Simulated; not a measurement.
In DFT-PBE with PAW potentials, CuI in the wurtzite structure (P6_3mc) relaxes to a = 4.288 Å, c = 7.056 Å. Cu has 4 nearest neighbours from 2.63 Å (tetrahedral); I has 4 nearest neighbours from 2.63 Å (tetrahedral). Against the elements it lies at -0.14 eV/atom, with no fitted shifts.

The Kohn–Sham gap is 1.14 eV (direct). The valence maximum lies at Γ and the conduction minimum at Γ. Electrons at the band edge weigh 0.14, 0.16, 0.16 mₑ (principal values).

The bulk modulus is 38.6 GPa.

The workflow started from a Materials Project entry (that database holds measured and hypothetical structures alike); the Crystallography Open Database files this formula in space group No. 186, but the cells were not matched. It is not the phase usual at ambient conditions (space group No. 216). The cell was relaxed with PBE under the symmetry of its start; its stability against distortions is not shown here. No spin polarisation was allowed. The references are the lowest solids computed at this level, not always the standard phases. Scalar-relativistic: spin–orbit coupling is off unless named, which matters more the heavier the elements.

Potentials: the later of the program's two PAW sets.
